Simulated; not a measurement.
YGe:
```yaml
crystal:
  lattice:
    - [2.14882, -5.37920, 0.00000]
    - [2.14882, 5.37920, 0.00000]
    - [0.00000, 0.00000, 3.96330]
  atoms:
    - { symbol: Ge, position: [0.58504, 0.41496, 0.75000] }
    - { symbol: Ge, position: [0.41496, 0.58504, 0.25000] }
    - { symbol: Y, position: [0.86163, 0.13837, 0.75000] }
    - { symbol: Y, position: [0.13837, 0.86163, 0.25000] }
```

Relaxed with plane-wave PAW PBE. Indices refer to the conventional cell of Cmcm, a = 4.2976 Å, b = 10.7584 Å, c = 3.9633 Å, α = 90.00°, β = 90.00°, γ = 90.00°.

Task: Simulate the powder diffraction pattern (Cu Kα, λ = 1.54184 Å; lines above 1 %) up to 2θ = 90°.

Result: Simulated powder pattern, Cu Kα, λ = 1.54184 Å (kinematic, ideal powder, no thermal factors, no anomalous dispersion; the 30 strongest lines at most, above 1 %, up to 2θ = 90°):

| 2θ (°) | d (Å) | I/Imax (%) | hkl |
|---|---|---|---|
| 16.48 | 5.379 | 4.9 | (020) |
| 27.96 | 3.191 | 3.2 | (021) |
| 31.82 | 2.812 | 100 | (111) |
| 32.52 | 2.753 | 23 | (130) |
| 33.31 | 2.690 | 30 | (040) |
| 39.87 | 2.261 | 69 | (131) |
| 40.53 | 2.226 | 19 | (041) |
| 42.05 | 2.149 | 28 | (200) |
| 45.79 | 1.982 | 22 | (002) |
| 52.90 | 1.731 | 5.1 | (151) |
| 54.67 | 1.679 | 15 | (240) |
| 56.32 | 1.634 | 4.6 | (061) |
| 57.28 | 1.608 | 9.0 | (132) |
| 57.79 | 1.595 | 12 | (042) |
| 59.83 | 1.546 | 12 | (241) |
| 63.90 | 1.457 | 16 | (202) |
| 64.38 | 1.447 | 13 | (170) |
| 69.10 | 1.359 | 3.2 | (171) |
| 70.44 | 1.337 | 9.8 | (311) |
| 70.83 | 1.330 | 2.4 | (330) |
| 72.71 | 1.300 | 4.3 | (261) |
| 74.00 | 1.281 | 12 | (242) |
| 74.51 | 1.273 | 5.6 | (081) |
| 75.36 | 1.261 | 10 | (331) |
| 75.86 | 1.254 | 7.9 | (113) |
| 80.67 | 1.191 | 8.5 | (133) |
| 81.10 | 1.186 | 2.5 | (043) |
| 82.55 | 1.169 | 13 | (172) |
| 88.53 | 1.105 | 2.8 | (332) |
| 89.45 | 1.096 | 7.2 | (281) |

The cell is a constructed one: a structure type filled with these elements; the Crystallography Open Database copy checked does not list it. Its standing as an ambient phase is unchecked. Symmetry was held in the PBE relaxation; whether a distortion lowers the energy is not shown. The run is not spin-polarised. The volume moved by -16 % from the start of the relaxation.

Potentials: the later of the program's two PAW sets.
